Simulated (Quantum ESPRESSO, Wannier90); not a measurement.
Tight-binding from DFT: SnSe (Cmcm)

Materials Project entry mp-2168; symmetrised, unrelaxed at this level. COD (Crystallography Open Database) has the formula in 3 space groups, this one among them (matched by group alone). Level: PBEsol, spinors with spin-orbit coupling; pw.x of Quantum ESPRESSO at 69 Ry with PseudoDojo potentials, 4×4×4 k-points, Wannier90. Density: 8×8×8 mesh, Gaussian smearing 0.01 Ry. With spin-orbit coupling a semilocal functional can close or falsely invert a small gap; the band order was not checked against a better method. The gap is small at this level and was sampled on the meshes and a path alone.

On the energy scale of pw.x, whose zero is arbitrary, the valence-band maximum lies at 8.98 eV.

Input w.win:

```
num_bands = 20
num_wann = 20
exclude_bands = 1-40,61-92
spinors = true
num_iter = 800
conv_tol = 1.0e-6
conv_window = 4
num_cg_steps = 100
write_hr = true
write_u_matrices = true
auto_projections = true
begin unit_cell_cart
ang
    0.0000000000    0.0000000000    4.2599400000
   -4.2706600000    0.0000000000    0.0000000000
    2.1353300000   -6.0240350000    0.0000000000
end unit_cell_cart
begin atoms_frac
Sn  -0.2500000000  0.1287100000  0.2574200000
Sn   0.2500000000 -0.1287100000 -0.2574200000
Se  -0.2500000000  0.3532700000 -0.2934600000
Se   0.2500000000 -0.3532700000  0.2934600000
end atoms_frac
mp_grid = 4 4 4
begin kpoints
0.0000000000 0.0000000000 0.0000000000
0.0000000000 0.0000000000 0.2500000000
0.0000000000 0.0000000000 0.5000000000
... (61 more lines: the 4x4x4 mesh through Gamma)
end kpoints
```

Input of pw2wannier90.x that gives the overlap and projection files (equivalent; here they were cut from one run over all bands):

```
&inputpp
  outdir = './out'
  prefix = 'pwscf'
  seedname = 'w'
  write_amn = .true.
  write_mmn = .true.
  atom_proj = .true.
  atom_proj_exclude = 1 2 3 4 5 6 7 8 9 10 13 14 15 16 17 18 19 20 21 22 23 24 25 26 27 28 31 32 33 34 35 36 37 38 39 40 41 42 43 44 45 46 55 56 57 58 59 60 61 62 63 64
/
```

Output w.wout (banner and timings cut):

```
                                    ------
                                    SYSTEM
                                    ------

                              Lattice Vectors (Ang)
                    a_1     0.000000   0.000000   4.259940
                    a_2    -4.270660   0.000000   0.000000
                    a_3     2.135330  -6.024035   0.000000

                   Unit Cell Volume:     109.59380  (Ang^3)

                        Reciprocal-Space Vectors (Ang^-1)
                    b_1     0.000000   0.000000   1.474947
                    b_2    -1.471245  -0.521510   0.000000
                    b_3     0.000000  -1.043019   0.000000

 *----------------------------------------------------------------------------*
 |   Site       Fractional Coordinate          Cartesian Coordinate (Ang)     |
 +----------------------------------------------------------------------------+
 | sn   1  -0.25000   0.12871   0.25742   |    0.00000  -1.55071  -1.06499    |
 | sn   2   0.25000  -0.12871  -0.25742   |    0.00000   1.55071   1.06499    |
 | se   1  -0.25000   0.35327  -0.29346   |   -2.13533   1.76781  -1.06499    |
 | se   2   0.25000  -0.35327   0.29346   |    2.13533  -1.76781   1.06499    |
 *----------------------------------------------------------------------------*
                                ------------
                                K-POINT GRID
                                ------------

             Grid size =  4 x  4 x  4      Total points =   64

 *---------------------------------- MAIN ------------------------------------*
 |  Number of Wannier Functions               :                20             |
 |  Number of Objective Wannier Functions     :                20             |
 |  Number of input Bloch states              :                20             |
 |  Output verbosity (1=low, 5=high)          :                 1             |
 |  Timing Level (1=low, 5=high)              :                 1             |
 |  Optimisation (0=memory, 3=speed)          :                 3             |
 |  Length Unit                               :               Ang             |
 |  Post-processing setup (write *.nnkp)      :                 F             |
 |  Using Gamma-only branch of algorithms     :                 F             |
 *----------------------------------------------------------------------------*
 *------------------------------- WANNIERISE ---------------------------------*
 |  Total number of iterations                :               800             |
 |  Number of CG steps before reset           :               100             |
 |  Trial step length for line search         :             2.000             |
 |  Convergence tolerence                     :         0.100E-05             |
 |  Convergence window                        :                 4             |
 |  Iterations between writing output         :                 1             |
 |  Iterations between backing up to disk     :               100             |
 |  Write r^2_nm to file                      :                 F             |
 |  Write xyz WF centres to file              :                 F             |
 |  Write on-site energies <0n|H|0n> to file  :                 F             |
 |  Use guiding centre to control phases      :                 F             |
 |  Use phases for initial projections        :                 F             |
 *----------------------------------------------------------------------------*
 *-------------------------------- PLOTTING ----------------------------------*
 |  Plotting Hamiltonian in WF basis          :                 T             |
 *----------------------------------------------------------------------------*

       ... (k-mesh section left out)

 Starting a new Wannier90 calculation ...

 Reading overlaps from w.mmn

 Reading projections from w.amn

 *------------------------------- WANNIERISE ---------------------------------*
 +--------------------------------------------------------------------+<-- CONV
 | Iter  Delta Spread     RMS Gradient      Spread (Ang^2)            |<-- CONV
 +--------------------------------------------------------------------+<-- CONV

 ------------------------------------------------------------------------------
 Initial State
  WF centre and spread    1  (  0.000000, -1.316622, -1.064985 )     2.72164772
  WF centre and spread    2  (  0.000000, -1.316622, -1.064985 )     2.72164772
  WF centre and spread    3  ( -0.000000,  1.316622,  1.064985 )     2.72164772
  WF centre and spread    4  ( -0.000000,  1.316622,  1.064985 )     2.72164772
  WF centre and spread    5  ( -2.135330,  1.779183, -1.064985 )     1.27114077
  WF centre and spread    6  ( -2.135330,  1.779183, -1.064985 )     1.27114078
  WF centre and spread    7  ( -2.135330,  2.031594, -1.064985 )     3.65001935
  WF centre and spread    8  ( -2.135330,  1.874401, -1.064986 )     3.71235306
  WF centre and spread    9  ( -2.135330,  1.874401, -1.064986 )     3.71235306
  WF centre and spread   10  ( -2.135330,  2.031594, -1.064985 )     3.65001935
  WF centre and spread   11  ( -2.135330,  1.926746, -1.064985 )     3.39665388
  WF centre and spread   12  ( -2.135330,  1.926746, -1.064985 )     3.39665388
  WF centre and spread   13  (  2.135330, -1.779183,  1.064985 )     1.27114078
  WF centre and spread   14  (  2.135330, -1.779183,  1.064985 )     1.27114077
  WF centre and spread   15  (  2.135330, -2.031594,  1.064985 )     3.65001935
  WF centre and spread   16  (  2.135330, -1.874401,  1.064986 )     3.71235306
  WF centre and spread   17  (  2.135330, -1.874401,  1.064986 )     3.71235306
  WF centre and spread   18  (  2.135330, -2.031594,  1.064985 )     3.65001935
  WF centre and spread   19  (  2.135330, -1.926746,  1.064985 )     3.39665388
  WF centre and spread   20  (  2.135330, -1.926746,  1.064985 )     3.39665388
  Sum of centres and spreads ( -0.000000,  0.000000, -0.000000 )    59.00725915

      0     0.590E+02     0.0000000000       59.0072591508  <-- CONV
        O_D=      0.2191816 O_OD=     15.7633000 O_TOT=     59.0072592 <-- SPRD
 ------------------------------------------------------------------------------
      1    -0.982E+00     1.1361014619       58.0253194044  <-- CONV
        O_D=      0.1725436 O_OD=     14.8279983 O_TOT=     58.0253194 <-- SPRD
      2    -0.559E+00     0.9454697369       57.4659634854  <-- CONV
        O_D=      0.1845539 O_OD=     14.2566320 O_TOT=     57.4659635 <-- SPRD
      3    -0.328E+00     0.8051331778       57.1382302413  <-- CONV
        O_D=      0.1432679 O_OD=     13.9701849 O_TOT=     57.1382302 <-- SPRD
      4    -0.110E+00     0.5138917348       57.0284749262  <-- CONV
        O_D=      0.1374714 O_OD=     13.8662260 O_TOT=     57.0284749 <-- SPRD
      5    -0.555E-01     0.3501252856       56.9729277727  <-- CONV
        O_D=      0.1331303 O_OD=     13.8150200 O_TOT=     56.9729278 <-- SPRD
       ... (lines left out)
    100    -0.201E-02     0.0997544573       53.5196201705  <-- CONV
        O_D=      0.1413825 O_OD=     10.3534601 O_TOT=     53.5196202 <-- SPRD
       ... (lines left out)
    200    -0.114E-01     0.1813156231       51.7664007617  <-- CONV
        O_D=      0.1106904 O_OD=      8.6309328 O_TOT=     51.7664008 <-- SPRD
       ... (lines left out)
    268    -0.551E-06     0.0009909382       51.4039229071  <-- CONV
        O_D=      0.1135203 O_OD=      8.2656251 O_TOT=     51.4039229 <-- SPRD
    269    -0.402E-06     0.0008306906       51.4039225053  <-- CONV
        O_D=      0.1135206 O_OD=      8.2656244 O_TOT=     51.4039225 <-- SPRD
    270    -0.383E-06     0.0007398986       51.4039221220  <-- CONV
        O_D=      0.1135217 O_OD=      8.2656229 O_TOT=     51.4039221 <-- SPRD
             <<<     Delta < 1.000E-06  over  4 iterations     >>>
             <<< Wannierisation convergence criteria satisfied >>>
 Final State
  WF centre and spread    1  (  0.001064, -1.251836, -1.064624 )     3.03206201
  WF centre and spread    2  (  0.001061, -1.251836, -1.064614 )     3.03206586
  WF centre and spread    3  ( -0.001064,  1.251836,  1.064622 )     3.03206225
  WF centre and spread    4  ( -0.001061,  1.251836,  1.064613 )     3.03206597
  WF centre and spread    5  ( -2.372403,  1.660882, -0.562668 )     2.57414345
  WF centre and spread    6  ( -2.370983,  1.660725, -0.561872 )     2.57344610
  WF centre and spread    7  ( -2.128567,  2.627642, -1.064363 )     2.12867997
  WF centre and spread    8  ( -2.465668,  1.670018, -1.502048 )     2.61681944
  WF centre and spread    9  ( -2.466835,  1.670096, -1.501071 )     2.61723047
  WF centre and spread   10  ( -2.128588,  2.627642, -1.064345 )     2.12868389
  WF centre and spread   11  ( -1.571410,  1.638276, -1.131103 )     2.49955859
  WF centre and spread   12  ( -1.571170,  1.638195, -1.129352 )     2.49927115
  WF centre and spread   13  (  2.372522, -1.660895,  0.562734 )     2.57420374
  WF centre and spread   14  (  2.371050, -1.660733,  0.561909 )     2.57347985
  WF centre and spread   15  (  2.128565, -2.627642,  1.064365 )     2.12867950
  WF centre and spread   16  (  2.465569, -1.670011,  1.502130 )     2.61678389
  WF centre and spread   17  (  2.466780, -1.670092,  1.501117 )     2.61721108
  WF centre and spread   18  (  2.128587, -2.627642,  1.064346 )     2.12868364
  WF centre and spread   19  (  1.571399, -1.638273,  1.131020 )     2.49954454
  WF centre and spread   20  (  1.571150, -1.638189,  1.129204 )     2.49924671
  Sum of centres and spreads (  0.000000,  0.000000,  0.000001 )    51.40392212

         Spreads (Ang^2)       Omega I      =    43.024777527
        ================       Omega D      =     0.113521738
                               Omega OD     =     8.265622857
    Final Spread (Ang^2)       Omega Total  =    51.403922122
```
